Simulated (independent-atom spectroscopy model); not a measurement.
**SrAl₂Te₄: electron backscattering and penetration**

Material: SrAl₂Te₄, density 4.56 g/cm³ (from a DFT-relaxed cell). Monte Carlo simulation with 6000 electron tracks, free-atom Dirac elastic cross sections and the Joy-Luo stopping power; no straggling, secondaries or channelling.

Beam tilt 30° from the normal.

| beam (keV) | backscatter coefficient | mean exit energy / beam energy | depth holding 99 % of tracks (nm) | median deposition depth (nm) | radius holding 90 % of exits (nm) |
| --- | --- | --- | --- | --- | --- |
| 2 | 0.40 | 0.71 | 67 | 18 | 33 |
| 5 | 0.42 | 0.74 | 240 | 67 | 130 |
| 7 | 0.43 | 0.74 | 400 | 110 | 210 |

Run: 0.51 s of CPU time on 1 thread of Intel(R) Xeon(R) Processor @ 2.60GHz (shared host), peak memory 0.87 GiB.
